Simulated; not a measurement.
Ni$_{3}$Ge:
```
CELL_PARAMETERS angstrom
      3.57838     0.00000     0.00000
      0.00000     3.57838     0.00000
      0.00000     0.00000     3.57838
ATOMIC_POSITIONS crystal
  Ni 0.50000 0.00000 0.50000
  Ni 0.00000 0.50000 0.50000
  Ni 0.50000 0.50000 0.00000
  Ge 0.00000 0.00000 0.00000
```

Relaxed with PBE. Special points in fractions of this cell's reciprocal vectors: Γ (0.000, 0.000, 0.000); X (0.000, 0.500, 0.000); M (0.500, 0.500, 0.000); R (0.500, 0.500, 0.500).

Q: List the band energies nearest the Fermi level at these points for plane-wave PAW PBE.

A: In eV from the Fermi level; about four levels below and three above (degenerate sets whole), none deeper than 8.9 eV; points with the same levels are listed once.

| k | below | above |
|---|---|---|
| Γ | -0.92 -0.92 -0.92 -0.55 -0.55 -0.26 | 0.04 0.04 0.04 |
| X | -1.21 -1.21 -1.18 -1.07 -0.51 | 0.05 3.48 3.48 |
| M | -1.15 -1.03 -0.89 -0.86 | 0.61 0.61 5.48 |
| R | -0.47 -0.18 -0.18 -0.18 | 0.58 4.02 4.02 4.02 |

Space group Pm-3m (Cu3Au type). The first step of the workflow began from a Materials Project structure, measured or hypothetical; the Crystallography Open Database copy checked does not list it. Whether it is the stable phase at ambient conditions was not checked. Symmetry was held in the PBE relaxation; its stability against distortions is not shown here. The run is not spin-polarised. Scalar-relativistic: spin–orbit coupling is off unless named, which matters more the heavier the elements.

Potentials: the earlier of the program's two PAW sets.
